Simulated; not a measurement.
HfAs$_{4}$Ge$_{2}$:
```
CELL_PARAMETERS angstrom
      3.87047     0.00000     0.00000
     -1.93524     3.35193     0.00000
      0.00000     0.00000    46.00000
ATOMIC_POSITIONS crystal
  As 0.33333 0.66667 0.39041
  Ge 0.66667 0.33333 0.41446
  As 0.66667 0.33333 0.46722
  Hf 0.00000 0.00000 0.50000
  As 0.33333 0.66667 0.53278
  Ge 0.33333 0.66667 0.58554
  As 0.66667 0.33333 0.60959
```
Free-standing layer in the xy plane with vacuum along z and no interaction between images.

Relaxed with PBE. Special points in fractions of this cell's reciprocal vectors: Γ (0.000, 0.000, 0.000); M (0.500, 0.000, 0.000); K (0.333, 0.333, 0.000).

**Question.** List the band energies nearest the Fermi level at these points for plane-wave PAW PBE.

**Answer.** In eV from the Fermi level; about four levels below and three above (degenerate sets whole), none deeper than 8.9 eV; points with the same levels are listed once.

```tsv
k	below	above
Γ	-1.27 -1.27 -1.24 -1.16 -1.16	0.13 0.38 0.79 0.79
M	-1.78 -1.33 -0.55 -0.26	0.70 1.14 1.73
K	-3.20 -3.20 -1.80 -1.80 -1.64	1.11 1.11 1.65
```

Space group P-3m1 (MA2Z4 (octahedral core, outer Z over the far inner Z)-type). The layer was typed in or built on a layer type; whether it exists free-standing was not checked. The cell was relaxed with PBE under the symmetry of its start; whether a distortion lowers the energy is not shown. The run is not spin-polarised. Spin–orbit coupling is left out wherever it is not named.

Potentials: the later of the program's two PAW sets.
